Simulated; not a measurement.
A starting guess for SnSe2:

```yaml
crystal:
  lattice:
    - [3.81246, 0.00000, 0.00000]
    - [-1.90623, 3.30169, 0.00000]
    - [0.00000, 0.00000, 6.15029]
  atoms:
    - { symbol: Sn, position: [0.00000, 0.00000, 0.00000] }
    - { symbol: Se, position: [0.33333, 0.66667, 0.25200] }
    - { symbol: Se, position: [0.66667, 0.33333, 0.74800] }
```

Problem. What pressure and largest force component does the unnamed program at the r²SCAN+D4 level (PAW) find here?

Solution. 1.8 GPa and 0.27 eV/Å.

Problem. Cell and atoms are relaxed under the start's symmetry. What changes?

Solution. The volume grows by 3.0 % and the energy changes by -4 meV/atom; space group P-3m1. Structure at the end of this first relaxation, on a coarse k-mesh:
```yaml
crystal:
  lattice:
    - [3.82982, 0.00000, 0.00000]
    - [-1.91491, 3.31672, 0.00000]
    - [0.00000, 0.00000, 6.27975]
  atoms:
    - { symbol: Sn, position: [0.00000, 0.00000, 0.00000] }
    - { symbol: Se, position: [0.33333, 0.66667, 0.25063] }
    - { symbol: Se, position: [0.66667, 0.33333, 0.74937] }
```

The r²SCAN+D4 relaxation kept the symmetry of its start. Spin–orbit coupling is left out wherever it is not named.

Potentials: the later of the program's two PAW sets.
